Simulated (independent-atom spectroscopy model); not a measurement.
# MnV₂Si₆: ion backscattering

Material: MnV₂Si₆, density 4.88 g/cm³ (from a DFT-relaxed cell). Simulated ion backscattering from a thin film (Rutherford cross sections with L'Ecuyer screening, mean atomic weights, no energy loss or resonances); ideal resolution, and atoms about as light as the ion give no peak.

Conditions: 2.3 MeV ⁴He ions, scattering angle 160°.

| energy (keV) | assignment | relative intensity | kinematic factor | cross section (b/sr) |
| --- | --- | --- | --- | --- |
| 1318 | Si | 100.0 | 0.5731 | 0.196 |
| 1695 | V | 92.3 | 0.7368 | 0.543 |
| 1733 | Mn | 54.6 | 0.7534 | 0.642 |

**Question.** How do the shares of the listed intensity compare with the atomic fractions?

**Answer.** Si: 40.5 % of the intensity, 66.7 % of the atoms; V: 37.4 % of the intensity, 22.2 % of the atoms; Mn: 22.1 % of the intensity, 11.1 % of the atoms. The Rutherford cross section grows roughly as Z².
